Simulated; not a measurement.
# B₄C and its competing phases

Computed with an electronic-structure code, DFT PBE, scalar-relativistic, plane waves, PAW. Settings: cutoff 420 eV, Γ-centred meshes spaced at most about 0.3 Å⁻¹, and about 0.25 Å⁻¹ or finer for metals (2π included), Gaussian smearing. No spin polarisation.

The zero of energy is the elements' standard structures at the same level; no fitted shifts are applied.

These are static total energies at zero pressure. The reference form of C is held partly by dispersion forces, which this level lacks.

The competitors are the elements and 3 reference phases of this chemical system (from databases or known types: B13C2, B4C, B6C), relaxed at the same level; other known phases may be missing.

The candidate was reached from: Fe4N type (Pm-3m).

```cif
data_structure
_symmetry_space_group_name_H-M 'P 1'
_symmetry_Int_Tables_number 1
_cell_length_a 3.2802
_cell_length_b 3.2802
_cell_length_c 3.2802
_cell_angle_alpha 90.000
_cell_angle_beta 90.000
_cell_angle_gamma 90.000
_cell_volume 35.29
loop_
_atom_site_label
_atom_site_type_symbol
_atom_site_fract_x
_atom_site_fract_y
_atom_site_fract_z
_atom_site_occupancy
B1 B 0.00000 0.50000 0.50000 1
B2 B 0.50000 0.50000 0.00000 1
B3 B 0.50000 0.00000 0.50000 1
B4 B 0.00000 0.00000 0.00000 1
C1 C 0.50000 0.50000 0.50000 1
```

Problem. Where does it stand against these competitors?

Solution. Not the lowest form: another structure of the same formula lies lower. Its formation energy is 2.032 eV/atom. The lowest competing phase at this composition is this:

| phase | space group | source | share of atoms | ΔE_f (eV/atom) |
| --- | --- | --- | --- | --- |
| B4C | Cm (No. 8) | Materials Project | 1.0000 | -0.100 |

The candidate lies 2.13 eV/atom above this phase. The candidate matches no cell in the subsets of the Crystallography Open Database and the Materials Project at hand. A phase this far over the hull is unlikely to be made. The Crystallography Open Database lists this formula in another space group (No. 166).
